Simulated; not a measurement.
According to plane-wave PAW PBEsol, CdSiN₂ in the trigonal phase (R-3m; Cd on 3a, Si on 3b, N on 6c) relaxes to a = 2.894 Å, c = 16.395 Å. Si has 6 nearest neighbours from 1.94 Å (octahedral). Against the elements it lies at -0.26 eV/atom, with no fitted shifts.

It is gapped at this level: 1.27 eV (indirect). The screened hybrid HSE06 puts the gap at 2.34 eV. Gap from PBEsol with spin–orbit coupling: 1.27 eV. Electrons at the band edge weigh 0.14, 0.31, 0.31 mₑ (principal values).

An equation-of-state fit gives a bulk modulus of 217 GPa. The relaxed-ion elastic constants in GPa are C11 = 446, C12 = 128, C13 = 100, C14 = -12.5, C33 = 417, C44 = 40.4. The elastic constants imply a Debye temperature near 562 K. Perturbation theory gives ε∞ = 7.70 (xx = yy), 11.5 (zz). Letting the ions move raises it to ε0 = 65.6 (xx = yy), 25.6 (zz). Born charges are Cd +2.54, Si +3.95, N -3.25 e. Without the LO–TO term the highest mode at Γ lies at 673 cm^-1.

The start of the workflow was typed in or built on a structure type; neither database checked (COD, Materials Project) lists it. Whether it is the stable phase at ambient conditions was not checked. Symmetry was held in the PBEsol relaxation; whether a distortion lowers the energy is not shown. The references are the lowest solids computed at this level, not always the standard phases (solids in place of the gases). Spin–orbit coupling is left out wherever it is not named.

Potentials: the later of the program's two PAW sets.
